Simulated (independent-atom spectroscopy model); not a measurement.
X-ray reflectivity of Ag / Hf / MgO / InP

Simulated: specular X-ray reflectivity by Parratt recursion with Névot-Croce roughness and Henke factors; no beam divergence or background; θ is the grazing angle of incidence, not 2θ. Photon energy 17479.3 eV; layers from the top.

| layer | density (g/cm³) | thickness (nm) | roughness of its top (nm) |
| --- | --- | --- | --- |
| Ag | 9.06 | 3.19 | 0.69 |
| Hf | 12.03 | 6.72 | 0.75 |
| MgO | 3.56 | 2.49 | 0.83 |
| InP | 4.81 | substrate | 0.72 |

(θ (°), log₁₀ R): (0.090, -0.02), (0.130, -0.03), (0.170, -0.12), (0.210, -0.35), (0.250, -0.95), (0.290, -2.54), (0.330, -2.30), (0.370, -2.18), (0.410, -2.70), (0.450, -4.92), (0.490, -3.28), (0.530, -3.07), (0.570, -3.32), (0.610, -3.92), (0.650, -4.42), (0.690, -4.17), (0.730, -4.17), (0.770, -4.43), (0.810, -4.92), (0.850, -5.52), (0.890, -5.61), (0.930, -5.59), (0.970, -5.80), (1.010, -6.28), (1.050, -6.85), (1.090, -6.73), (1.130, -6.66), (1.170, -6.88), (1.210, -7.30), (1.250, -7.66), (1.290, -7.72), (1.330, -7.85), (1.370, -8.16), (1.410, -8.59), (1.450, -8.94)

The reflectivity stays below one half from 0.21° on. Away from its ends the grid shows 5 minima deeper than 0.02 in log₁₀ R, and log₁₀ R is -8.9 at 1.45°.
